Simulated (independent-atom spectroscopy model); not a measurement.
X-ray reflectivity of ZrO₂ / WS₂ / InP

Model calculation of the specular X-ray reflectivity by Parratt recursion with Névot-Croce roughness and Henke factors; no beam divergence or background; θ is the grazing angle of incidence, not 2θ. Photon energy 8047.8 eV; layers from the top.

| layer | density (g/cm³) | thickness (nm) | roughness of its top (nm) |
| --- | --- | --- | --- |
| ZrO₂ | 5.49 | 4.29 | 0.52 |
| WS₂ | 6.42 | 39.1 | 0.54 |
| InP | 4.81 | substrate | 0.68 |

| θ (°) | log₁₀ R |
| --- | --- |
| 0.07 | -0.01 |
| 0.09 | -0.01 |
| 0.11 | -0.01 |
| 0.13 | -0.02 |
| 0.15 | -0.02 |
| 0.17 | -0.02 |
| 0.19 | -0.03 |
| 0.21 | -0.03 |
| 0.23 | -0.04 |
| 0.25 | -0.05 |
| 0.27 | -0.06 |
| 0.29 | -0.08 |
| 0.31 | -0.12 |
| 0.33 | -0.25 |
| 0.35 | -0.61 |
| 0.37 | -0.78 |
| 0.39 | -1.14 |
| 0.41 | -1.16 |
| 0.43 | -1.32 |
| 0.45 | -1.63 |
| 0.47 | -1.62 |
| 0.49 | -1.63 |
| 0.51 | -1.88 |
| 0.53 | -2.08 |
| 0.55 | -2.00 |
| 0.57 | -2.02 |
| 0.59 | -2.25 |
| 0.61 | -2.44 |
| 0.63 | -2.35 |
| 0.65 | -2.32 |
| 0.67 | -2.48 |
| 0.69 | -2.72 |
| 0.71 | -2.69 |
| 0.73 | -2.59 |
| 0.75 | -2.65 |
| 0.77 | -2.87 |
| 0.79 | -2.98 |
| 0.81 | -2.87 |
| 0.83 | -2.82 |
| 0.85 | -2.95 |

The reflectivity stays below one half from 0.35° on. Away from its ends the grid shows 4 minima deeper than 0.02 in log₁₀ R, and log₁₀ R is -2.9 at 0.85°.
